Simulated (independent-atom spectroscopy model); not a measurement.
## Microprobe k-ratios of LaCoSi

Material: LaCoSi, density 6.229 g/cm³ (from a DFT-relaxed cell). Simulated microprobe data: single-scattering Monte Carlo (8000 tracks, Dirac elastic cross sections, Joy-Luo stopping), k-ratios against notional pure-element standards, absorption on the way out, no fluorescence or Coster-Kronig feeding. H to Be give no line.

Beam 25 keV at normal incidence, take-off angle 52.5°.

```
 line  mass share (%)  k-ratio  k / mass fraction  escaping fraction  mean depth (nm)
La Lα            61.5    0.576               0.94               0.88              600
Co Kα            26.1    0.247               0.95               0.87              560
Si Kα            12.4   0.0591               0.48               0.33              680
```

Run: 0.95 s of CPU time on 1 thread of Intel(R) Xeon(R) Processor @ 2.60GHz (shared host), peak memory 0.87 GiB. The time includes the standards where they had not yet been cached.
